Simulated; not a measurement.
**ThAuSi (BaPtSb-type structure)**

**What was measured.** A cell as deposited of hexagonal ThAuSi (space group P-6m2), temperature not stated, from the Crystallography Open Database (1994, doi:10.1016/0925-8388(94)90021-3), has a, c = 4.260, 4.164 Å and 21.81 Å³/atom.

Computed with an electronic-structure code (plane waves, PAW, 420 eV cutoff): HSE06, scalar-relativistic, no spin polarisation, 6×6×6 k-mesh, Gaussian smearing of 0.05 eV. The datasets are the program's generated set soft_2.

```cif
data_structure
_symmetry_space_group_name_H-M 'P-6m2'
_symmetry_Int_Tables_number 187
_cell_length_a 4.2874
_cell_length_b 4.2874
_cell_length_c 4.1653
_cell_angle_alpha 90.000
_cell_angle_beta 90.000
_cell_angle_gamma 120.000
_cell_volume 66.31
loop_
_atom_site_label
_atom_site_type_symbol
_atom_site_symmetry_multiplicity
_atom_site_Wyckoff_symbol
_atom_site_fract_x
_atom_site_fract_y
_atom_site_fract_z
_atom_site_occupancy
Th1 Th 1 a 0.00000 0.00000 0.00000 1
Au1 Au 1 f 0.66667 0.33333 0.50000 1
Si1 Si 1 d 0.33333 0.66667 0.50000 1
```

The start was a prototype's sites filled with these elements; the Crystallography Open Database holds the compound in this structure.

The cell above was scaled in volume, and shape and atoms were relaxed at each volume within its symmetry. Energies are counted from the cell above.

The volume is at zero pressure for this level.

```csv
V (Å³/atom),ΔE (meV/atom),P (GPa)
21.22,14.0,5.5
21.66,3.1,2.5
22.10,0.0,-0.2
22.54,4.0,-2.6
22.99,14.4,-4.8
```

(1) What do the points give for the equilibrium volume, the bulk modulus and its pressure derivative (third-order Birch–Murnaghan)?

Answer:

(1) V0 = 22.06 Å³/atom, B0 = 129 GPa, B0′ = 4.7.

B0·V0 = 129.0 GPa × 22.06 Å³ = 17.77 eV/atom sets the scale: near the minimum ΔE ≈ ½ B0 V0 x², with x = V/V0 − 1, and a pressure of 1.3 GPa squeezes the volume by about 1 %. At the ends of the curve: x = −3.8 % predicts 13.0 meV/atom and the run gives 14.0; x = +4.2 % predicts 15.6 meV/atom and the run gives 14.4. The curve is steeper than the parabola on the compressed side and flatter on the expanded side: the bulk modulus rises with pressure.

**Against experiment.** HSE06 gives 4.287, 4.165 Å and 22.10 Å³/atom, +1.3 % in volume (+0.4 % in length) from the database's cell. The static lattice lacks zero-point motion and thermal expansion, roughly 0.4 to 1.1 % in volume at 300 K (room temperature assumed) by Grüneisen's rule, γ·3k_BT/(B0·V0) with γ of 1 to 2.5, so this level's own overestimate is larger than the figure, nearer 1.8 to 2.4 %.

For elements this heavy, spin–orbit coupling would shift levels and gaps; it isn't included here. The cell is a metal with an odd number of electrons, and spin polarisation wasn't tried. Pressures of hybrids are less tightly converged. For a metal under a hybrid functional this mesh is coarse.

Wall-clock times with 3 atoms in the input, where recorded: HSE06 fixed-volume relaxation (4 runs), 1.8 to 2.1 min each; HSE06 single point, 5.3 min. They ran on 4 threads of Arm Neoverse V2. Launch command: `dft run input.yaml --threads 4 --pin off --max-ram 8192MiB --backend cpu --events-out ev --progress --plain --runs-dir out`. Each time covers all that its run computed. The hosts were shared, so the times are rough. The program was a development build.
